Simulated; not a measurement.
VN (rock salt)

```
CELL_PARAMETERS angstrom
      0.00000     2.05840     2.05840
      2.05840     0.00000     2.05840
      2.05840     2.05840     0.00000
ATOMIC_POSITIONS crystal
  N  0.00000 0.00000 0.00000
  V  0.50000 0.50000 0.50000
```

Two-dimensional scan of atom 2 (V, nearest neighbour N at 2.058 Å; its periodic images, 2.9 Å or more away, move with it): u runs along (0.707, 0.707, 0.000), v along (0.000, 0.000, 1.000) (Cartesian). Cell and other atoms are fixed.

Method: PBE (plane waves to 420 eV, PAW, scalar-relativistic). k mesh 16×16×16 (Γ-centred), Fermi-Dirac smearing 0.05 eV. Energies are smeared free energies. With partly filled bands, energies and forces of such displacements shift with the k mesh and the smearing. VN is run without spin polarisation. VN was relaxed with its symmetry unable to fall. The last digit holds for this mesh only.

Changes of ΔE (meV/cell) from the point u = 0.000 Å, v = 0.000 Å when one coordinate moves alone (two changes are said to add if the coupling is within 5 % of the smaller one, nearly so within 20 %):

| point | change |
|---|---|
| u = 0.000 Å, v = -0.310 Å | 380.4 |
| u = 0.000 Å, v = -0.155 Å | 71.8 |
| u = -0.310 Å, v = 0.000 Å | 342.8 |
| u = -0.155 Å, v = 0.000 Å | 70.3 |
| u = 0.155 Å, v = 0.000 Å | 70.3 |
| u = 0.310 Å, v = 0.000 Å | 342.8 |
| u = 0.000 Å, v = 0.155 Å | 71.8 |
| u = 0.000 Å, v = 0.310 Å | 380.4 |

Q: Do the two effects add at u = 0.155 Å, v = -0.310 Å? Give the computed change.

A: The sum of the single changes is 70.3 + (380.4) = 450.7; the calculation gives 461.6, so the coupling contributes 10.9 (under 20 % of the smaller single change, nearly additive).

Q: What is the change at u = -0.310 Å, v = 0.310 Å, where both move, and how far is it from the sum?

A: The sum of the single changes is 342.8 + (380.4) = 723.2; the calculation gives 707.8, so they add (within 5 % of the smaller single change).

Q: What is the change at u = 0.310 Å, v = -0.155 Å, where both move, and how far is it from the sum?

A: The sum of the single changes is 342.8 + (71.8) = 414.6; the calculation gives 415.3, so they add (within 5 % of the smaller single change).

(A displaced cell: forces are minus the slopes of the energy, force constants its curvatures, and phonons follow from these.)
